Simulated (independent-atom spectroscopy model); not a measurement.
Calculated thin-foil intensities (RBEB ionisation, xraylib yields and rates) for an ideal detector. Only a fixed set of main lines is modelled (Kα, Kβ; from Sc Lℓ, Lη, Lα, Lβ1-4,6,15, Lγ1-3; from Gd Mα and Mβ, which are rough), and Siegbahn partners within 80 eV are merged at their weighted mean. Lines under 0.5 % are left out. Conditions: 60 keV beam, spectrum up to 10 keV.

Q: Every element of the compound shows at least one peak. Which elements are present, and in what ratio?

```csv
energy (keV),relative intensity
0.615,2.0
0.628,0.55
0.705,19.2
0.718,5.5
0.743,3.5
0.760,0.88
0.792,1.1
0.851,46.5
0.868,12.8
0.940,2.5
1.204,4.5
1.245,1.7
1.379,100.0
1.419,42.7
1.490,5.8
6.400,20.3
7.058,2.7
7.472,37.4
8.265,5.1
```

In this model the signal per atom, relative to the largest, is 0.811 for the peak at 6.400, 0.930 for the peak at 0.851, 1.00 for the peak at 1.379.

A: FeNi₂Se₄. Assignments: 0.615 Fe Lℓ, 0.628 Fe Lη, 0.705 Fe Lα1,2, 0.718 Fe Lβ1, 0.743 Ni Lℓ, 0.760 Ni Lη, 0.792 Fe Lβ3,4, 0.851 Ni Lα1,2, 0.868 Ni Lβ1, 0.940 Ni Lβ3,4, 1.204 Se Lℓ, 1.245 Se Lη, 1.379 Se Lα1,2, 1.419 Se Lβ1, 1.490 Se Lβ3,4, 6.400 Fe Kα1,2, 7.058 Fe Kβ1,3, 7.472 Ni Kα1,2, 8.265 Ni Kβ1,3. Intensity over signal per atom gives Fe 20.3/0.811 ≈ 25, Ni 46.5/0.930 ≈ 50, Se 100.0/1.00 ≈ 100, in the ratio 1 : 2 : 4.
